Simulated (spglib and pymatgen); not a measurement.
**Cs: one structure**

```
Cs
1.0
    0.00000     3.94834     3.94834
    3.94834     0.00000     3.94834
    3.94834     3.94834     0.00000
Cs
1
Direct
  0.00000   0.00000   0.00000
```

Task: Reduce this cell to its standard setting and name the space group.

Result: Cubic, point group m-3m, Pearson symbol cF4, fcc (Cu type) structure; the primitive cell holds 1 atom. Sites, in one of the equivalent choices of origin:

Space group Fm-3m (No. 225); a = 7.8967 Å, b = 7.8967 Å, c = 7.8967 Å, α = 90.00°, β = 90.00°, γ = 90.00°

```
atom  site  symmetry       x       y       z
----  ----  --------  ------  ------  ------
Cs      4a      m-3m  0.0000  0.0000  0.0000
```

The structure is the DFT-relaxed one (GGA, GGA+U or r2SCAN) of Materials Project entry mp-1055940. By spglib and pymatgen, symprec 0.01 Å.
